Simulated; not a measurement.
An input:

Input:
```yaml
crystal:
  lattice:
    - [0.0, 2.2134678609, 2.2134678609]
    - [2.2134678609, 0.0, 2.2134678609]
    - [2.2134678609, 2.2134678609, 0.0]
  atoms:
    - { symbol: Nb, position: [0.0, 0.0, 0.0] }
    - { symbol: C, position: [0.5, 0.5, 0.5] }
kpoints:
  mp_grid: { grid: [16, 16, 16] }
  band_path:
    path:
      - [[0.0, 0.0, 0.0], [0.5, 0.0, 0.5], [0.625, 0.25, 0.625]]  # Γ-X-U
      - [[0.375, 0.375, 0.75], [0.0, 0.0, 0.0], [0.5, 0.5, 0.5], [0.5, 0.25, 0.75], [0.5, 0.0, 0.5]]  # K-Γ-L-W-X
    npoints: 18
basis: { xc_grid: 2 }
hamiltonian:
  xc: lda
  pseudopotentials: { kind: paw }
scf:
  n_extra_bands: 8
  convergence: { dr2_threshold: 0.0000000001 }
  occupations: { method: gaussian, width: 0.05 }
checkpoint: { write: metal.run }
output:
  forces: true
  stress: true
  eigenvalues: true
  cutoff_correction: 700 eV
  dos:
    e_range: [-15.0, 12.0]
    de: 0.05
    nscf_kmesh: { grid: [24, 24, 24] }
    projected: { site_lists: { cell: [C, Nb] } }
```

How many symmetry operations and irreducible k-points will the run report?

48 operations, 145 of 4096 k-points.

With a cutoff of 420 eV, how many plane waves at Γ?

411.

It took about 9 core-seconds (a rough figure) on shared server cores.

Space group Fm-3m (rock salt). The cell was relaxed with LDA under the symmetry of its start; of distortions, only those at the zone centre were tested. The run is not spin-polarised.

Potentials: the later of the program's two PAW sets.

The program is a plane-wave DFT code.
